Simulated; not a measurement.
Ta2NO2:
```yaml
crystal:
  lattice:
    - [3.00913, 0.00000, 0.00000]
    - [-1.50456, 2.60598, 0.00000]
    - [0.00000, 0.00000, 36.00000]
  atoms:
    - { symbol: O, position: [0.33333, 0.66667, 0.43141] }
    - { symbol: Ta, position: [0.66667, 0.33333, 0.46180] }
    - { symbol: N, position: [0.00000, 0.00000, 0.49864] }
    - { symbol: Ta, position: [0.33333, 0.66667, 0.53679] }
    - { symbol: O, position: [0.00000, 0.00000, 0.56859] }
```
The run is spin-polarised; directions of the spins, atom by atom: 0 ↑ 0 ↑ 0 (about 0.6 μB on the first Ta and 0.2 μB on the second; 0 marks moments below 0.1 μB).
The layer is periodic in x and y and isolated along z.

Relaxed with r²SCAN+D4.

Task: Tabulate the total density of states from the unnamed program at the r²SCAN+D4 level (PAW).

Result: States/eV per cell of 5 atoms, means over 0.25 eV bins, energy of the bin centre from the Fermi level.

| E (eV) | total |
|---|---|
| -7.85 | 3.14 |
| -7.60 | 4.18 |
| -7.35 | 4.35 |
| -7.10 | 3.42 |
| -6.85 | 2.57 |
| -6.60 | 3.75 |
| -6.35 | 5.30 |
| -6.10 | 4.45 |
| -5.85 | 4.58 |
| -5.60 | 5.59 |
| -5.35 | 2.16 |
| -5.10 | 5.21 |
| -4.85 | 1.42 |
| -4.60 | 0.20 |
| -4.35 | 6.07 |
| -4.10 | 1.87 |
| -3.85 | 0.00 |
| -3.60 | 0.00 |
| -3.35 | 0.00 |
| -3.10 | 0.00 |
| -2.85 | 0.00 |
| -2.60 | 0.00 |
| -2.35 | 0.65 |
| -2.10 | 1.05 |
| -1.85 | 1.99 |
| -1.60 | 1.86 |
| -1.35 | 1.21 |
| -1.10 | 0.64 |
| -0.85 | 0.31 |
| -0.60 | 1.74 |
| -0.35 | 1.96 |
| -0.10 | 0.57 |
| 0.15 | 3.32 |
| 0.40 | 1.53 |
| 0.65 | 1.43 |
| 0.90 | 1.46 |
| 1.15 | 1.55 |
| 1.40 | 1.76 |
| 1.65 | 1.96 |
| 1.90 | 2.22 |
| 2.15 | 2.51 |
| 2.40 | 3.02 |
| 2.65 | 3.16 |
| 2.90 | 3.43 |
| 3.15 | 2.99 |
| 3.40 | 3.25 |
| 3.65 | 4.91 |
| 3.90 | 4.08 |
| 4.15 | 2.83 |
| 4.40 | 2.70 |
| 4.65 | 3.00 |

Space group P3m1 (M2XT2 MXene (mixed sites)-type). The layer was typed in or built on a layer type; whether it exists free-standing was not checked. Symmetry was held in the r²SCAN+D4 relaxation; whether a distortion lowers the energy is not shown. Spin order of the final state: ferromagnetic, lower in energy than the one antiferromagnetic order tried (in a doubled cell, where the starting moments were not kept), but not a proven ground state. Other orbital occupations within this spin state were not tried. No Hubbard U is applied. Spin–orbit coupling is left out wherever it is not named.

Potentials: the later of the program's two PAW sets.
